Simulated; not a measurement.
GaNi$_{3}$C:
```cif
data_CGaNi3
_chemical_formula_sum 'Ga1 C1 Ni3'
_space_group_name_H-M_alt 'Pm-3m'
_space_group_IT_number 221
_space_group_name_Hall '-P 4 2 3'
_cell_length_a 3.74649
_cell_length_b 3.74649
_cell_length_c 3.74649
_cell_angle_alpha 90.000
_cell_angle_beta 90.000
_cell_angle_gamma 90.000
loop_
_atom_site_label
_atom_site_type_symbol
_atom_site_symmetry_multiplicity
_atom_site_Wyckoff_symbol
_atom_site_fract_x
_atom_site_fract_y
_atom_site_fract_z
_atom_site_occupancy
Ga1 Ga 1 a 0.00000 0.00000 0.00000 1
C1 C 1 b 0.50000 0.50000 0.50000 1
Ni1 Ni 3 c 0.00000 0.50000 0.50000 1
```

Relaxed with r²SCAN.

Question: Tabulate the valence density and the electron localisation function along the shortest Ga–Ni contact (2.65 Å), DFT-r²SCAN with PAW potentials.

Answer: 

```tsv
distance from Ga (Å)	density (e/Å³)	ELF
0.26	24.09	0.03
0.40	9.99	0.03
0.53	3.46	0.08
0.66	1.30	0.17
0.79	0.65	0.23
0.93	0.41	0.25
1.06	0.31	0.27
1.19	0.26	0.32
1.32	0.25	0.32
1.46	0.27	0.25
1.59	0.34	0.18
1.72	0.51	0.16
1.85	1.00	0.18
1.99	2.40	0.25
2.12	6.22	0.42
2.25	15.64	0.71
2.38	33.38	0.92
```

The density is the valence pseudo-density with augmentation charge, so density and ELF within about 1 Å of a nucleus are not all-electron values.

A made-up cell: these elements were put on the sites of a structure type; the Crystallography Open Database copy checked does not list it. Its standing as an ambient phase is unchecked. The cell was relaxed with r²SCAN under the symmetry of its start; its stability against distortions is not shown here. The workflow began spin-polarised and lost its moments.

Potentials: the earlier of the program's two PAW sets. The files were generated under PBE; for other functionals the program regenerates the frozen cores, and for LDA and PBEsol the local potential too.
